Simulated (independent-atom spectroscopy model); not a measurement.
Calculated: specular X-ray reflectivity by Parratt recursion with Névot-Croce roughness and Henke factors; no beam divergence or background; θ is the grazing angle of incidence, not 2θ. Photon energy 17479.3 eV (λ = 0.7093 Å).

Q: A film of Be lies on SrTiO₃ (density 5.12 g/cm³, roughness 0.75 nm). What thickness, density and surface roughness give this curve?

(θ (°), log₁₀ R): (0.090, -0.01), (0.130, -0.12), (0.170, -1.11), (0.210, -1.78), (0.250, -2.75), (0.290, -2.85), (0.330, -2.80), (0.370, -3.20), (0.410, -4.09), (0.450, -3.97), (0.490, -3.84), (0.530, -4.19), (0.570, -5.07), (0.610, -4.95), (0.650, -4.77), (0.690, -5.09), (0.730, -5.96), (0.770, -5.94), (0.810, -5.71), (0.850, -6.00), (0.890, -6.87), (0.930, -6.97), (0.970, -6.70), (1.010, -6.97), (1.050, -7.82), (1.090, -8.09), (1.130, -7.76), (1.170, -8.01), (1.210, -8.83)

A: The curve was made with thickness 12.4 nm, density 1.69 g/cm³ and roughness 0.73 nm. In a fit the fringe spacing fixes the thickness, the fringe contrast the density (the film is lighter than the substrate, whose critical angle can dominate), and the decay at high angle the roughness. Three successive clear minima on this grid, from 0.73° to 1.09°, give λ/(2Δsin θ) ≈ 11 nm without a refraction correction.
